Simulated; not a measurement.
## Formation energy of AcO (PtS-type structure)

The computed numbers are results of PBEsol, scalar-relativistic (no spin polarisation) in a plane-wave PAW code at 600 eV, Γ-centred 8×8×6 mesh, 0.05 eV Gaussian smearing. The datasets are the program's generated set soft_2.

This is a trial structure made by placing the elements on a prototype's sites, so it needn't be the stable form.

It takes space group P4_2/mmc (No. 131, tetragonal). Conventional cell: a = 3.968 Å, b = 3.968 Å, c = 6.101 Å, α = 90.00°, β = 90.00°, γ = 90.00°. Ac (site symmetry mmm) is surrounded by 4 O at 2.50 Å. Around O (site symmetry -4m2) lie 4 Ac at 2.50 Å. (Shells end 15 % past the nearest neighbour.)

The elements were computed in their standard states (gases as isolated molecules) with the same datasets, cutoff and functional (metals past bismuth relaxed, though not below 94.5 % of their measured volumes, the rest of the way estimated from pressure and bulk modulus). Total energies depend on the potentials used, so only differences within one code and one set of settings carry meaning.

Energy of the relaxed cell (4 atoms, smearing extrapolated to zero): -32844.320 eV. Elements, in eV/atom: Ac -15858.377, O -558.292.

Question: What is the formation energy?

Answer: [-32844.320 − (2 × -15858.377 + 2 × -558.292)] / 4 = -2.75 eV/atom, or -265 kJ per mole of atoms.

The value is for 0 K, without zero-point energy and without any correction for the binding of gas molecules. Uncorrected semilocal values for oxides, chalcogenides and halides often miss by tenths of an eV an atom. A negative value shows stability against the elements alone, not against other compounds or structures.

A formal count (Ac³⁺, O²⁻) leaves 1 electron a formula unit beyond the anions' closed shells. It goes into the bands above the anion p states, which fits the metal found.

Spin–orbit coupling, which matters for such heavy elements, is left out.

Wall times with 4 atoms in the input, where recorded: PBEsol fixed-volume relaxation (4 runs), 13 to 29 s each; PBEsol single point, 27 s. They ran on 4 threads of Arm Neoverse V1. Launch command: `dft run input.yaml --threads 4 --pin off --max-ram 4096MiB --backend cpu --events-out ev --progress --plain --runs-dir out`. The times give a sense of scale, and aren't a controlled comparison. The hosts were shared, so the times are rough. The program was a development build.
